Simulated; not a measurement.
**Li2SbPCO7: 121Sb nuclear quadrupole resonance**

Cell: a Materials Project structure (computed, not necessarily an observed phase), taken as it stands.

```cif
data_Li2SbPCO7
_symmetry_space_group_name_H-M 'P2_1'
_symmetry_Int_Tables_number 4
_cell_length_a 5.1464
_cell_length_b 6.9890
_cell_length_c 8.8452
_cell_angle_alpha 90.000
_cell_angle_beta 96.858
_cell_angle_gamma 90.000
loop_
_atom_site_label
_atom_site_type_symbol
_atom_site_symmetry_multiplicity
_atom_site_Wyckoff_symbol
_atom_site_fract_x
_atom_site_fract_y
_atom_site_fract_z
Li1 Li 2 a 0.2308 0.2513 0.0965
Li2 Li 2 a 0.7542 0.0662 0.2766
Sb Sb 2 a 0.2098 0.7331 0.3262
P P 2 a 0.2838 0.2487 0.4053
C C 2 a 0.3152 0.7442 0.0314
O11 O 2 a 0.0695 0.7363 0.0582
O12 O 2 a 0.6128 0.2120 0.0989
O13 O 2 a 0.4897 0.7825 0.1491
O14 O 2 a 0.1402 0.0845 0.3111
O15 O 2 a 0.2388 0.4262 0.2951
O16 O 2 a 0.8084 0.7857 0.4378
O17 O 2 a 0.5834 0.2014 0.4318
```

One atom of each set is listed.

Computed with an electronic-structure code: DFT, r2SCAN, plane waves and PAW, scalar-relativistic, 500 eV cutoff, Γ-centred 5×4×3 k-points, Fermi–Dirac smearing 0.02 eV.

121Sb: I = 5/2, Q = -543.0 mb (year-2017 value). Static lattice, zero field.

**Question.** The simulated lines lie at 17.1, 24.0 MHz. What are |C_Q|, η and |V_zz| at Sb?

**Answer.** For I = 5/2 and η = 0 the lines are 3|C_Q|/20 and twice that; η pulls their ratio below 2. Here |C_Q| = 85.0 MHz, η = 0.61 and |V_zz| = 6.48 × 10²¹ V/m². The calculation gives V_zz positive; the lines don't show the sign. The site has 3 O at 2.17–2.28 Å; also 3 O at 2.39–2.48 Å.

At this cell the principal stresses reach 5 GPa in size with r2SCAN, which can matter for small gradients. The largest force is 1.0 eV/Å, so the atoms aren't at the calculated equilibrium and relaxing them would move these values. Without spin–orbit coupling (the program notes it for Sb) the gradients can shift by some per cent, and by up to a factor of two, as the program warns. With these PAW files V_zz is typically within 2 to 3 % of all-electron values, but misses above 10 % occur on Sb.

Timing: the run behind this (24 atoms in its input) needed 3.6 min (wall time) on one thread of Intel Xeon Platinum 8259CL (Skylake/Cascade Lake). Command: `dft run input.yaml --threads 1 --pin off --max-ram 2560MiB --backend cpu --events-out ev --progress --plain --runs-dir out`. The host was shared, so the time is rough. The program was a development build.
